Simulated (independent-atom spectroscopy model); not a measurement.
**X-ray reflectivity of LiF / Si**

Calculated: specular X-ray reflectivity by Parratt recursion with Névot-Croce roughness and Henke factors; no beam divergence or background; θ is the grazing angle of incidence, not 2θ. Photon energy 8047.8 eV; layers from the top.

```csv
layer,density (g/cm³),thickness (nm),roughness of its top (nm)
LiF,2.41,3.86,0.74
Si,2.33,substrate,0.18
```

```
θ (°)  log₁₀ R
  0.1     0.00
 0.15    -0.01
  0.2    -0.03
 0.25    -0.86
  0.3    -1.45
 0.35    -1.85
  0.4    -2.18
 0.45    -2.46
  0.5    -2.70
 0.55    -2.93
  0.6    -3.13
 0.65    -3.32
  0.7    -3.49
 0.75    -3.64
  0.8    -3.78
 0.85    -3.92
  0.9    -4.04
 0.95    -4.16
    1    -4.28
 1.05    -4.39
  1.1    -4.50
 1.15    -4.62
  1.2    -4.74
 1.25    -4.87
  1.3    -5.00
 1.35    -5.14
  1.4    -5.28
 1.45    -5.44
  1.5    -5.60
 1.55    -5.78
  1.6    -5.97
 1.65    -6.16
  1.7    -6.36
 1.75    -6.56
  1.8    -6.74
 1.85    -6.88
  1.9    -6.97
 1.95    -7.02
    2    -7.05
 2.05    -7.06
  2.1    -7.08
 2.15    -7.11
  2.2    -7.16
 2.25    -7.22
  2.3    -7.29
 2.35    -7.38
  2.4    -7.48
 2.45    -7.59
  2.5    -7.72
 2.55    -7.85
  2.6    -8.00
 2.65    -8.15
  2.7    -8.30
 2.75    -8.43
  2.8    -8.54
 2.85    -8.60
  2.9    -8.63
 2.95    -8.64
    3    -8.64
 3.05    -8.63
```

The reflectivity stays below one half from 0.25° on. Away from its ends the grid shows no minima deeper than 0.02 in log₁₀ R, and log₁₀ R is -8.6 at 3.05°.
